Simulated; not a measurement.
Formation energies at 0 K from the unnamed program at the PBEsol level (PAW), against the elements in the same set-up, with no fitted corrections:

| phase | ΔH_f (eV/atom) |
|---|---|
| MnPt, L1₀ or tetragonal B2 | -0.382 |
| Mn3Pt, P6_3/mmc (Mn on 6h, Pt on 2d) | -0.177 |
| MnPt3, Cu3Au type | -0.297 |

Task: Is MnPt3, Cu3Au type stable against these phases and the elements?

Result: The lowest competing mixture is 0.50 MnPt + 0.50 Pt (fractions of atoms) at -0.191 eV/atom, so it lies 106 meV/atom below it and is stable within this set. The full set behind this holds at least three quarters of the ordered compounds of these elements in the selection from the Crystallography Open Database that was checked; others could change the result.

Spin orders computed, not proven ground states: MnPt3, Cu3Au type ferromagnetic; MnPt, L1₀ or tetragonal B2 antiferromagnetic. Built on a structure type that need not be the filed one of that space group: MnPt, L1₀ or tetragonal B2. Standing as an ambient phase not checked: MnPt3, Cu3Au type; MnPt, L1₀ or tetragonal B2; Mn3Pt, P6_3/mmc (Mn on 6h, Pt on 2d). All cells were relaxed under the symmetry of their starts (and spin orders); stability against distortions was not tested throughout. Cells of antiferromagnets are given as chemical subcells. Mn3Pt ran without spin polarisation, in a hexagonal cell; the known Mn3Pt is a cubic antiferromagnet of the Cu3Au type, so this row doesn't give the formation energy of the real compound. Scalar-relativistic: spin–orbit coupling is off unless named, which matters more the heavier the elements.

Potentials: the later of the program's two PAW sets.

Formation energies count from the lowest solids of the elements computed at the same level, not from gases.
